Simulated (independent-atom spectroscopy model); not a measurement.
Model calculation of the angle-resolved photoelectron peak ratio of a uniform film on a substrate, with effective attenuation lengths from TPP-2M inelastic mean free paths (nominal band gaps) corrected for elastic scattering by the single-scattering albedo, Dirac-Hartree-Slater cross sections, magic-angle geometry in the dipole approximation. Angles are from the surface normal. Film HfN (12.24 g/cm³) on GaAs (5.32 g/cm³), photon energy 1253.6 eV, peaks Hf 4d5/2 (film) and As 3p3/2 (substrate).

Attenuation lengths: 1.32 nm for the film peak in the film, 1.39 nm for the substrate peak in the film and 1.98 nm in the substrate.

Task: The model is R = R∞·[1 − exp(−d/(L_f cos θ))]/exp(−d/(L_s cos θ)), with L_f and L_s the lengths of the film and substrate peaks in the film, and R∞ = 3.560 the ratio of the two bulk signals. How thick is the film?

| emission angle (°) | film/substrate ratio |
| --- | --- |
| 0 | 70.1 |
| 10 | 73.6 |
| 20 | 85.8 |
| 30 | 114 |
| 40 | 181 |
| 45 | 253 |

Result: d = 4.2 nm. At normal emission 1 − exp(−d/L_f) = 0.959 and exp(−d/L_s) = 0.0487, which gives R ≈ 70.1.
